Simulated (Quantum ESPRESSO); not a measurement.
```
CELL_PARAMETERS angstrom
      3.20436     1.85004     6.08369
     -3.20436     1.85004     6.08369
      0.00000    -3.70008     6.08369
ATOMIC_POSITIONS crystal
  Sc 0.33332 0.33332 0.33332
  Sc 0.66668 0.66668 0.66668
  Cl 0.71815 0.43702 0.07745
  Cl 0.28185 0.56298 0.92255
  Cl 0.07745 0.71815 0.43702
  Cl 0.92255 0.28185 0.56298
  Cl 0.43702 0.07745 0.71815
  Cl 0.56298 0.92255 0.28185
```
The geometry is a computed Materials Project entry, not a measured one. It is ScCl3 in R-3; whether this form has been observed was not checked. Stability against distortions was not tested. The run has no spin polarisation.

A lattice sum over point charges, one formal value an element (Sc +3, Cl -1), with no Sternheimer factor, costs far less than a self-consistent run. Taken along the main axis of each site's self-consistent tensor, it gives:

| site | V along that axis, point charges (a.u.) |
|---|---|
| Sc (atoms 1, 2) | -0.020 |
| Cl (atoms 3, 4, 5, 6, 7, 8) | -0.051 |

Task: How do the values of the PAW reconstruction of the field gradient on a scalar-relativistic PBE ground state (a modified build of Quantum ESPRESSO, JTH datasets) compare?

Result: 
```
site  Vzz, PAW (a.u.)  PAW over point charges
----  ---------------  ----------------------
Sc              0.022                    -1.1
Cl             -0.567                      11
```
Along that axis the sign differs on Sc.  Cores are frozen. Against all-electron runs on small test molecules, this scheme's |Vzz| missed by −11 % on Sc, −3 to −9 % on Cl.
